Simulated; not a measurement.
A relaxed cell of GdNbO₄ is given with its symmetry left out. The cell was found from a structure generator's guess, not taken from experiment.

The calculation used DFT PBE, scalar-relativistic, plane waves, PAW. Cutoff 420 eV, Γ-centred mesh, Gaussian smearing, collinear spin.

```
Gd Nb O
1.0
     0.00000    3.25077    3.25077
     3.25077    0.00000    3.25077
     3.25077    3.25077    0.00000
Gd Nb O
1 1 4
Direct
  0.75000 0.75000 0.75000
  0.00000 0.00000 0.00000
  0.37451 0.37451 0.37451
  0.87648 0.37451 0.37451
  0.37451 0.37451 0.87648
  0.37451 0.87648 0.37451
```

Formation energies are uncorrected and refer to the elements' standard structures at the same level (O₂ as a molecule).

Question: What space group does it have?

Answer: F-43m (No. 216). Conventional cell: a = 6.502 Å. Gd has 12 O at 2.70 Å and 4 Nb at 2.82 Å; Nb is surrounded by 12 O at 2.69 Å and 4 Gd at 2.82 Å; around O lie 6 O at 2.29–2.31 Å, 3 Nb at 2.69 Å and 3 Gd at 2.70 Å.

Question: How far does it lie from the elements in energy?

Answer: +0.04 eV/atom. The separate elements lie lower, so it is unstable against them.

Question: Is it a metal?

Answer: Yes, bands cross the Fermi level on the 10×10×10 mesh.

Question: Which magnetic moments does it keep?

Answer: 0.42 μB per atom net, the space between the atoms included; by site: Gd 6.5; Nb -1.4; O -0.5 (×4) μB.

Question: From what recipe could a structure generator have reached it?

Answer: One such recipe: species swapped into a database cell of ZrAlCo4 (F-43m, No. 216). Other recipes can lead to the same cell.

The last run used collinear spin, a 10×10×10 mesh for its 6-atom cell and Gaussian smearing of 0.10 eV. Another magnetic order may lie lower. A structure relaxed within its symmetry needn't be a true minimum. Another cell of GdNbO4 relaxed alike, in Cmmm, lies 2.25 eV/atom lower, so this cell isn't the stable form at this level.

Wall times with 6 atoms in the input, where recorded: PBE single point, 18 s; PBE cell relaxation (3 runs), 66 s to 9 min each. They ran on one thread of Arm Neoverse V1. Launch command: `dft run input.yaml --threads 1 --pin off --max-ram 2560MiB --backend cpu --events-out ev --progress --plain --runs-dir out`. Each time covers all that its run computed. The hosts were shared, and the program was a development build.
